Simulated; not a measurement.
YB$_{2}$:
```xyz
3
Lattice="-1.4072 1.4072 4.5558 1.4072 -1.4072 4.5558 1.4072 1.4072 -4.5558" Properties=species:S:1:pos:R:3 pbc="T T T"
Y      0.0000     0.0000     0.0000
B      0.0000     0.0000     2.5963
B      0.0000     0.0000     6.5154
```

Relaxed with PBEsol. Special points in fractions of this cell's reciprocal vectors: Γ (0.000, 0.000, 0.000); X (0.000, 0.000, 0.500); P (0.250, 0.250, 0.250); N (0.000, 0.500, 0.000); M (0.500, 0.500, -0.500); S (0.274, 0.726, -0.274); S0 (-0.274, 0.274, 0.274); R (-0.048, 0.048, 0.500); G (0.500, 0.500, -0.048).

Q: List the band energies nearest the Fermi level at these points for PBEsol in a plane-wave PAW code.

A: In eV from the Fermi level; about four levels below and three above (degenerate sets whole), none deeper than 8.9 eV; points with the same levels are listed once.

```json
[
 {"k": "Γ", "below": "-3.08 -2.86 -0.73", "above": "0.10 0.10 5.97"},
 {"k": "X", "below": "-5.05 -4.64 -2.95 -2.15", "above": "0.01 1.87 4.04"},
 {"k": "P", "below": "-5.13 -5.13 -4.96 -3.53 -1.12", "above": "0.75 1.46 1.46"},
 {"k": "N", "below": "-8.26 -7.34 -3.00 -0.81", "above": "0.12 3.00 4.54"},
 {"k": "M", "below": "-6.00 -0.83 -0.73", "above": "0.72 0.72 3.01"},
 {"k": "S", "below": "-8.35 -7.15 -2.23 -2.02", "above": "0.27 2.84 4.93"},
 {"k": "R", "below": "-4.95 -4.57 -2.33 -2.15", "above": "0.09 1.62 3.87"}
]
```

Space group I4/mmm (MoSi2 or CaC2 type). The cell is a constructed one: a structure type filled with these elements; neither database checked (COD, Materials Project) lists it. COD files the formula under space group No. 191, so this cell is another polymorph or a model. Its standing as an ambient phase is unchecked. The PBEsol relaxation kept the symmetry of its start. At this level the phase is dynamically unstable (imaginary phonons). The run is not spin-polarised. Scalar-relativistic: spin–orbit coupling is off unless named, which matters more the heavier the elements.

Potentials: the earlier of the program's two PAW sets. The files were generated under PBE; for other functionals the program regenerates the frozen cores, and for LDA and PBEsol the local potential too.
